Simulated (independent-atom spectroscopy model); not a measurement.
Angle-resolved photoemission from 0.69 nm Rh on Si

Calculated: angle-resolved photoelectron peak ratio of a uniform film on a substrate, with effective attenuation lengths from TPP-2M inelastic mean free paths (nominal band gaps) corrected for elastic scattering by the single-scattering albedo, Dirac-Hartree-Slater cross sections, magic-angle geometry in the dipole approximation. Angles are from the surface normal. Film Rh (11.42 g/cm³) on Si (2.33 g/cm³), photon energy 1253.6 eV, peaks Rh 3d5/2 (film) and Si 2s (substrate).

Attenuation lengths: 1.05 nm for the film peak in the film, 1.20 nm for the substrate peak in the film and 2.33 nm in the substrate.

The ratio is R = R∞·[1 − exp(−d/(L_f cos θ))]/exp(−d/(L_s cos θ)), with L_f and L_s the first two lengths and R∞ = 5.820 the ratio of the bulk signals, which holds the third.

```csv
emission angle (°),film/substrate ratio
0,4.99
10,5.09
20,5.40
30,6.02
40,7.11
45,7.96
50,9.14
55,10.8
```
